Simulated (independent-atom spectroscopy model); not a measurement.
Simulated: specular X-ray reflectivity by Parratt recursion with Névot-Croce roughness and Henke factors; no beam divergence or background; θ is the grazing angle of incidence, not 2θ. Photon energy 10000 eV (λ = 1.2398 Å).

Question: A film of TiSi₂ lies on Si (density 2.33 g/cm³, roughness 0.42 nm). What thickness, density and surface roughness give this curve?

(θ (°), log₁₀ R): (0.080, -0.01), (0.110, -0.02), (0.140, -0.02), (0.170, -0.03), (0.200, -0.05), (0.230, -0.17), (0.260, -1.24), (0.290, -0.96), (0.320, -1.82), (0.350, -1.60), (0.380, -1.67), (0.410, -2.41), (0.440, -2.16), (0.470, -2.08), (0.500, -2.61), (0.530, -2.77), (0.560, -2.45), (0.590, -2.68), (0.620, -3.27), (0.650, -2.90), (0.680, -2.82), (0.710, -3.24), (0.740, -3.50), (0.770, -3.11), (0.800, -3.19), (0.830, -3.72), (0.860, -3.60), (0.890, -3.35), (0.920, -3.56), (0.950, -4.06), (0.980, -3.72), (1.010, -3.59), (1.040, -3.92), (1.070, -4.24), (1.100, -3.87), (1.130, -3.85), (1.160, -4.25), (1.190, -4.35), (1.220, -4.03), (1.250, -4.10), (1.280, -4.54), (1.310, -4.44), (1.340, -4.20), (1.370, -4.36), (1.400, -4.76), (1.430, -4.53), (1.460, -4.38), (1.490, -4.61), (1.520, -4.92), (1.550, -4.64)

Answer: The curve was made with thickness 30.8 nm, density 3.98 g/cm³ and roughness 0.25 nm. In a fit the fringe spacing fixes the thickness, the fringe contrast, and the critical angle where the film's is the higher one, the density, and the decay at high angle the roughness. Three successive clear minima on this grid, from 1.28° to 1.52°, give λ/(2Δsin θ) ≈ 30 nm without a refraction correction.
